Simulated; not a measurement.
SrLi2SnS4 — ¹¹⁹Sn Mössbauer parameters

Cell: a measured structure from the Crystallography Open Database (COD), ions relaxed with PBE at fixed cell.

```cif
data_SrLi2SnS4
_symmetry_space_group_name_H-M 'I-42m'
_symmetry_Int_Tables_number 121
_cell_length_a 6.6590
_cell_length_b 6.6590
_cell_length_c 7.9180
_cell_angle_alpha 90.000
_cell_angle_beta 90.000
_cell_angle_gamma 90.000
loop_
_atom_site_label
_atom_site_type_symbol
_atom_site_symmetry_multiplicity
_atom_site_Wyckoff_symbol
_atom_site_fract_x
_atom_site_fract_y
_atom_site_fract_z
Li Li 4 d 0.5000 0.0000 0.2500
Sr Sr 2 b 0.0000 0.0000 0.5000
Sn Sn 2 a 0.0000 0.0000 0.0000
S S 8 i 0.2094 0.2094 0.8255
```

One atom of each set is listed; the run and its k-mesh use a cell of 8 atoms with edges of 6.15, 6.15, 6.15 Å.

Level of theory: DFT, PBE, plane waves and PAW, scalar-relativistic, 420 eV cutoff, Γ-centred 6×6×6 k-points, Fermi–Dirac smearing 0.02 eV.

Isomer shifts (against SnO₂) follow from the electron density at the nucleus, δ = α(ρ − ρ₀), with α = 0.099 mm s⁻¹ a₀³ and ρ₀ = 183191.44 a₀⁻³ from a line fitted to 8 measured compounds at this level of theory (rms miss 0.12 mm/s). ΔE_Q = ½eQV_zz(1 + η²/3)^½ with Q = -0.132 b for the 23.9 keV state.

(1) What would the ¹¹⁹Sn spectrum's parameters be?

Results:

(1) 

```csv
site,atoms,first shell,ρ − ρ₀ (a₀⁻³),δ (mm/s),ΔE_Q (mm/s),η
Sn,1,4 S at 2.41 Å,13.0,1.28,-0.03,0.00
```

The shift of Sn is between ionic Sn(IV) and covalent tin.

Without spin–orbit coupling (the program notes it for Sn) the gradients can shift by some per cent, and by up to a factor of two, as the program warns.

The run behind this (8 atoms in its input) took 51 s of wall time on one thread of Arm Neoverse V1, with a peak memory of 0.53 GiB. Launch command: `dft run input.yaml --threads 1 --pin off --max-ram 3072MiB --backend cpu --events-out ev --progress --plain --runs-dir out`. The host was shared, and the program was a development build.
